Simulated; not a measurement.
PbS (rock salt)

```yaml
crystal:
  lattice:
    - [0.00000, 3.00459, 3.00459]
    - [3.00459, 0.00000, 3.00459]
    - [3.00459, 3.00459, 0.00000]
  atoms:
    - { symbol: Pb, position: [0.00000, 0.00000, 0.00000] }
    - { symbol: S, position: [0.50000, 0.50000, 0.50000] }
```

All values below come from PBE (plane waves to 420 eV, PAW, scalar-relativistic). Harmonic phonons by density-functional perturbation theory on a 10×10×10 k mesh, in cm⁻¹; i marks imaginary ones, q is in fractions of the reciprocal vectors of the cell shown, and the three acoustic modes at Γ are left out. The non-analytic (LO-TO) term is not included, so polar modes at Γ have their transverse values. PbS was relaxed with its symmetry unable to fall. Spin-orbit coupling is left out, though Pb is heavy. The relaxation of PbS began in P3_121 and ended in this group.

Does any mode at Γ, L = (0.5, 0.0, 0.0), X = (0.5, 0.5, 0.0) come out imaginary?

No imaginary mode at these points (lowest 36 cm⁻¹ at X = (0.5, 0.5, 0.0)); other wave vectors were not tested.

List the wavenumbers at Γ, L = (0.5, 0.0, 0.0), X = (0.5, 0.5, 0.0), with degeneracies.


```
q                             wavenumbers (cm⁻¹)
-------------------  ---------------------------
Γ                                        41 (×3)
L = (0.5, 0.0, 0.0)  48 (×2), 103, 183 (×2), 226
X = (0.5, 0.5, 0.0)    36 (×2), 46, 84 (×2), 105
```
